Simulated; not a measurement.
## SiC: Pb on the Si sites

Method: DFT PBE, scalar-relativistic, plane waves, PAW. Settings: 420 eV cutoff, 6×6×6 k-mesh, Gaussian smearing of 0.10 eV, no spin polarisation.

Starting point, cell and atoms relaxed:

```yaml
crystal:
  lattice:
    - [0.00000, 0.00000, -5.07429]
    - [-4.63790, -2.67770, 0.00000]
    - [0.00000, 5.35539, 0.00000]
  atoms:
    - { symbol: Si, position: [0.50042, 0.66667, 0.66667] }
    - { symbol: Si, position: [0.50042, 0.00000, 0.33333] }
    - { symbol: Si, position: [0.50042, 0.33333, 0.00000] }
    - { symbol: Si, position: [0.00042, 0.33333, 0.33333] }
    - { symbol: Si, position: [0.00042, 0.66667, 0.00000] }
    - { symbol: Si, position: [0.00042, 0.00000, 0.66667] }
    - { symbol: C, position: [0.12458, 0.66667, 0.66667] }
    - { symbol: C, position: [0.12458, 0.00000, 0.33333] }
    - { symbol: C, position: [0.12458, 0.33333, 0.00000] }
    - { symbol: C, position: [0.62458, 0.33333, 0.33333] }
    - { symbol: C, position: [0.62458, 0.66667, 0.00000] }
    - { symbol: C, position: [0.62458, 0.00000, 0.66667] }
```

Pb takes some of the 6 Si sites (atoms counted from 1 in the order above); cell and atoms are relaxed within the symmetry of each ordered start. The mixing energy is per mixed site over the two end members in this structure and cell, which needn't be the stable phases, so a gain doesn't show that the mixture is stable. These are small ordered cells, not random alloys. Gaps are Kohn–Sham gaps over the whole zone.

Spin-orbit coupling is left out, which matters for the bands and energies of heavy elements.

End members: SiC at 10.50 Å³/atom and PbC at 19.08 Å³/atom.

Task: Do Si and Pb mix with a gain or a cost in energy here?

Result: With a cost in all cells computed: 315.4 meV/site at x = 0.333 (sites 1 2), 135.0 meV/site at x = 0.500 (sites 1 2 6), 529.5 meV/site at x = 0.500 (sites 1 2 3), 73.8 meV/site at x = 0.667 (sites 1 3 4 6), 82.4 meV/site at x = 0.833 (sites 2 3 4 5 6).

Task: How well does Vegard's rule hold for the volume?

Result: The excess over the straight line is -3.56 % at x = 0.333, -4.91 % at x = 0.500, -3.01 % at x = 0.500, -4.26 % at x = 0.667, -2.31 % at x = 0.833.

Cost: 7 runs of about 32 core-minutes in all, on Intel Xeon Platinum 8488C (Sapphire Rapids) (shared hosts).